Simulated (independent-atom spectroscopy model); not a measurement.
# X-ray reflectivity of Fe / Bi₂Se₃ / Cu / CdTe / Al₂O₃

Simulated: specular X-ray reflectivity by Parratt recursion with Névot-Croce roughness and Henke factors; no beam divergence or background; θ is the grazing angle of incidence, not 2θ. Photon energy 8047.8 eV; layers from the top.

| layer | density (g/cm³) | thickness (nm) | roughness of its top (nm) |
| --- | --- | --- | --- |
| Fe | 7.13 | 44.3 | 0.93 |
| Bi₂Se₃ | 5.95 | 45.1 | 0.42 |
| Cu | 8.21 | 2.01 | 0.67 |
| CdTe | 5.16 | 35.5 | 0.52 |
| Al₂O₃ | 3.95 | substrate | 0.23 |

(θ (°), log₁₀ R): (0.060, -0.02), (0.070, -0.02), (0.080, -0.03), (0.090, -0.03), (0.100, -0.03), (0.110, -0.04), (0.120, -0.04), (0.130, -0.04), (0.140, -0.05), (0.150, -0.05), (0.160, -0.06), (0.170, -0.06), (0.180, -0.07), (0.190, -0.07), (0.200, -0.08), (0.210, -0.08), (0.220, -0.09), (0.230, -0.09), (0.240, -0.10), (0.250, -0.11), (0.260, -0.12), (0.270, -0.13), (0.280, -0.14), (0.290, -0.15), (0.300, -0.17), (0.310, -0.18), (0.320, -0.20), (0.330, -0.23), (0.340, -0.27), (0.350, -0.32), (0.360, -0.40), (0.370, -0.50), (0.380, -0.61), (0.390, -0.71), (0.400, -0.81), (0.410, -0.95), (0.420, -1.03), (0.430, -1.08), (0.440, -1.15), (0.450, -1.21)

The reflectivity stays below one half from 0.35° on. Away from its ends the grid shows no minima deeper than 0.02 in log₁₀ R, and log₁₀ R is -1.2 at 0.45°. Above the critical angle this step would barely resolve the fastest fringes.
